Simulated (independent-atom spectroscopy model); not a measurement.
Data sheet for C from an independent-atom model

Density 2.2 g/cm³ (nominal value); formula mass 12.0 g/mol; mass fractions C 100.0 %.

**Photoelectron survey.** Simulated survey. Each area is atoms × Dirac-Hartree-Slater cross section × dipole angular factor (unpolarised light) × TPP-2M mean free path, with flat transmission and tabulated elemental binding energies, so there are no chemical shifts. The TPP-2M gap parameter is set to 0, which shortens the paths if the solid is an insulator. At this photon energy non-dipole terms are ignored and TPP-2M is extrapolated. Listed are full shells bound by more than 14 eV, with kinetic energy above 150 eV and area above 1 % of the strongest (a doublet is listed only if both partners pass the cuts on binding and kinetic energy, and then whole if its stronger partner passes 1 %); Auger lines and the 2s levels of N, O and F are left out, and shallow levels are bands in real solids.

Conditions: photon energy 5414.7 eV, 60° between source and analyser.

```csv
binding energy (eV),assignment,relative intensity
18.0,C 2s,5.2
284.2,C 1s,100.0
```

**Photon attenuation.** Mixture-rule values, computed from tabulated elemental coefficients (Elam et al. 2002): photoabsorption, coherent and incoherent scattering.

```csv
hν (keV),μ/ρ (cm²/g),half-value layer (mm),photo (%),coherent (%),incoherent (%)
5,19.12,0.165,97.6,1.9,0.5
8.048,4.495,0.701,92.6,4.6,2.8
15,0.8074,3.90,69.2,12.1,18.7
30,0.2562,12.3,22.3,13.1,64.6
80,0.1610,19.6,1.3,3.5,95.1
122.1,0.1431,22.0,0.4,1.8,97.9
181,0.1270,24.8,0.1,0.9,99.0
203,0.1223,25.8,0.1,0.8,99.2
511,0.08636,36.5,0.0,0.2,99.8
599,0.08064,39.1,0.0,0.1,99.9
```

**Electron mean free paths.** Calculated: TPP-2M for λ, Dirac partial waves of free atoms for elastic scattering, and the effective attenuation length L = λ(1 − 0.738 ω), ω being the single-scattering albedo. The TPP-2M gap parameter is set to 0, which shortens the paths if the solid is an insulator. Both formulas are extrapolated above 2 keV.

TPP-2M valence count per formula unit: 4; free-electron plasmon energy 24.7 eV.

| energy (eV) | inelastic λ (nm) | elastic (nm) | transport (nm) | albedo | attenuation length (nm) |
| --- | --- | --- | --- | --- | --- |
| 100 | 0.689 | 0.309 | 0.709 | 0.493 | 0.438 |
| 200 | 0.901 | 0.487 | 1.83 | 0.330 | 0.682 |
| 299 | 1.13 | 0.643 | 3.31 | 0.255 | 0.921 |
| 500 | 1.60 | 0.944 | 7.38 | 0.178 | 1.39 |
| 5000 | 9.85 | 7.42 | 396 | 0.024 | 9.67 |
| 8000 | 14.7 | 11.6 | 926 | 0.016 | 14.5 |
| 8550 | 15.5 | 12.4 | 1040 | 0.015 | 15.4 |
| 10000 | 17.8 | 14.4 | 1390 | 0.013 | 17.6 |

**Photoelectron survey.** Simulated without chemical shifts from Dirac-Slater cross sections, dipole angular factors and TPP-2M paths; analyser transmission is flat. The TPP-2M gap parameter is set to 0, which shortens the paths if the solid is an insulator. Listed are full shells bound by more than 14 eV, with kinetic energy above 150 eV and area above 1 % of the strongest (a doublet is listed only if both partners pass the cuts on binding and kinetic energy, and then whole if its stronger partner passes 1 %); Auger lines and the 2s levels of N, O and F are left out, and shallow levels are bands in real solids.

Conditions: photon energy 1486.7 eV, 60° between source and analyser.

```
binding energy (eV)  assignment  relative intensity
               18.0        C 2s                 5.5
              284.2        C 1s               100.0
```
